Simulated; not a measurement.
Crystals of one structure type (rock salt) and one family of elements, relaxed and computed with an electronic-structure code at the LDA level (PAW).

```
crystal  gap (eV)    ε∞
-------  --------  ----
NaI          3.62  3.63
KI           3.87     ?
KBr          4.32  2.76
RbCl         4.85  2.52
NaCl         5.07  2.67
KCl          5.11  2.51
NaF          6.46  1.93
```

Task: Fit a straight line to ln ε∞ against ln E_g and predict the withheld value.

Result: Least squares on the 6 shown rows: ln ε∞ = -1.03 × ln E_g + (2.587), with a scatter of 4 %. For KI this gives 3.30. The run itself gave 3.12, which is below the line by somewhat more than the scatter.

All cells were relaxed under the symmetry of their starts (and spin orders); stability against distortions was not tested throughout. Scalar-relativistic: spin–orbit coupling is off unless named, which matters more the heavier the elements.

Potentials: the later of the program's two PAW sets.
